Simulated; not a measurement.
Starting cell, TaC (rock salt):

```yaml
crystal:
  lattice:
    - [0.00000, 4.46231, 4.46231]
    - [2.23115, 0.00000, 2.23115]
    - [2.23115, 2.23115, 0.00000]
  atoms:
    - { symbol: C, position: [0.00000, 0.00000, 0.00000] }
    - { symbol: C, position: [0.50000, 0.00000, 0.00000] }
    - { symbol: Ta, position: [0.25000, 0.50000, 0.50000] }
    - { symbol: Ta, position: [0.75000, 0.50000, 0.50000] }
```

The atoms are displaced by Q × the pattern below (from a DFPT mode at L = (0.5, 0.0, 0.0), largest move 1; Q in Å), at fixed cell. It is one choice among 2 degenerate patterns. (q is in reciprocal vectors of the primitive cell; the cell shown is doubled to hold the pattern.)

```json
[
 {"atom": "C1", "x": "-0.285", "y": "0.520", "z": "-0.805"},
 {"atom": "C2", "x": "0.285", "y": "-0.520", "z": "0.805"}
]
```

Atoms not listed stay in place.

All values below come from r2SCAN (plane waves to 500 eV, PAW, scalar-relativistic). k mesh 9×18×18 (Γ-centred), Fermi-Dirac smearing 0.05 eV. The energy includes the smearing's −TS. With partly filled bands, energies and forces of such displacements shift with the k mesh and the smearing. Spin-orbit coupling is left out, though Ta is heavy. TaC is run without spin polarisation. TaC was relaxed with its symmetry unable to fall. ΔE is measured from the undisplaced structure. The last digit holds for this mesh only.

```
Q (Å)    ΔE (meV/cell)
-------  -------------
-0.2800         1325.0
-0.2333          921.5
-0.1867          590.2
-0.1400          332.2
-0.0933       withheld
-0.0467           37.1
0.0000             0.0
0.0467            37.1
0.0933        withheld
0.1400           332.2
0.1867           590.2
0.2333           921.5
0.2800          1325.0
```

Question: Fit an even polynomial form (powers 2, 4, 6) to the given rows and predict ΔE at Q = -0.0933.

Answer: Least squares on the 11 given rows: ΔE = (16940)·Q² + (536.9)·Q⁴ + (-12520)·Q⁶, in meV/cell with Q in Å; root-mean-square residual 0.24 meV/cell. At -0.0933 the fit gives 147.5 meV/cell; the calculation gives 147.9 meV/cell, so the interpolation is off by -0.4 (-0.3 %). The quadratic term alone would give 147.5 meV/cell.

(A displaced cell: forces are minus the slopes of the energy, force constants its curvatures, and phonons follow from these.)
